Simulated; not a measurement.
Bi2TeSe2:
```xyz
5
Lattice="2.1408 1.2360 10.5191 -2.1408 1.2360 10.5191 0.0000 -2.4720 10.5191" Properties=species:S:1:pos:R:3 pbc="T T T"
Bi     0.0000     0.0000    12.6571
Bi     0.0000     0.0000    18.9000
Te     0.0000     0.0000     0.0000
Se     0.0000     0.0000    24.6841
Se     0.0000     0.0000     6.8731
```

Relaxed with PBE. Special points in fractions of this cell's reciprocal vectors: Γ (0.000, 0.000, 0.000); T (0.500, 0.500, 0.500); H2 (0.824, 0.176, 0.500); H0 (0.500, -0.176, 0.176); L (0.500, 0.000, 0.000); S0 (0.338, -0.338, 0.000); S2 (0.662, 0.000, 0.338); F (0.500, 0.000, 0.500).

List the band energies nearest the valence-band maximum at these points for PBE in a plane-wave PAW code.

In eV from the valence-band maximum; about four levels below and three above (degenerate sets whole), none deeper than 8.9 eV; points with the same levels are listed once.

```csv
k,below,above
Γ,-1.39 -1.38 -1.38 -0.27 -0.27 -0.07,0.90 1.72 1.72
T,-1.15 -0.30 -0.30 -0.15,0.95 1.83 1.83
H2,-2.25 -1.15 -0.54 -0.39,2.13 2.43 2.72
L,-2.05 -1.28 -0.57 -0.42,1.26 2.34 2.92
S0,-2.34 -1.15 -0.58 -0.39,2.14 2.54 2.64
F,-1.49 -1.07 -0.81 -0.68,1.59 2.20 2.61
```

Space group R-3m. The workflow started from a Materials Project entry (that database holds measured and hypothetical structures alike); the Crystallography Open Database files this formula in space group No. 166, but the cells were not matched. Its standing as an ambient phase is unchecked. The cell was relaxed with PBE under the symmetry of its start; its stability against distortions is not shown here. A crystal of weakly bound layers computed without a dispersion correction: the cell and the soft elastic constants depend strongly on that. Spin–orbit coupling is left out wherever it is not named.

Potentials: the later of the program's two PAW sets.
